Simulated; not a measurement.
Polymorphs of ZnS, each relaxed with LDA (plane waves, PAW):

A: rock salt (Fm-3m)
a = b = c = 4.966 Å, α = β = γ = 90.00°

```csv
atom,site,symmetry,x,y,z
Zn,4a,m-3m,0.0000,0.0000,0.0000
S,4b,m-3m,0.5000,0.5000,0.5000
```

B: P3m1
a = 3.7419 Å, b = 3.7419 Å, c = 24.5157 Å, α = 90.00°, β = 90.00°, γ = 120.00°

```csv
atom,site,symmetry,x,y,z
Zn,1b,3m.,0.3333,0.6667,0.1251
Zn,1a,3m.,0.0000,0.0000,0.0003
Zn,1c,3m.,0.6667,0.3333,0.6249
Zn,1c,3m.,0.6667,0.3333,0.8753
Zn,1a,3m.,0.0000,0.0000,0.7501
Zn,1b,3m.,0.3333,0.6667,0.3751
Zn,1a,3m.,0.0000,0.0000,0.4999
Zn,1c,3m.,0.6667,0.3333,0.2501
S,1c,3m.,0.6667,0.3333,0.3438
S,1c,3m.,0.6667,0.3333,0.9690
S,1b,3m.,0.3333,0.6667,0.2186
S,1a,3m.,0.0000,0.0000,0.5934
S,1a,3m.,0.0000,0.0000,0.0938
S,1a,3m.,0.0000,0.0000,0.8438
S,1b,3m.,0.3333,0.6667,0.4686
S,1c,3m.,0.6667,0.3333,0.7186
```

Put the candidates in order of energy per atom at 0 K, lowest first, for LDA.

B (+0 meV/atom), A (+274 meV/atom)

Give each one's gap.

A no gap; B 2.16 eV.

Not the usual ambient phase: A; B. Unstable at this level: A. All cells were relaxed under the symmetry of their starts (and spin orders); stability against distortions was not tested throughout.

Energies hold the estimated change up to a 700 eV cutoff; steps of a few meV lie near the error of the meshes.

Potentials: the later of the program's two PAW sets.
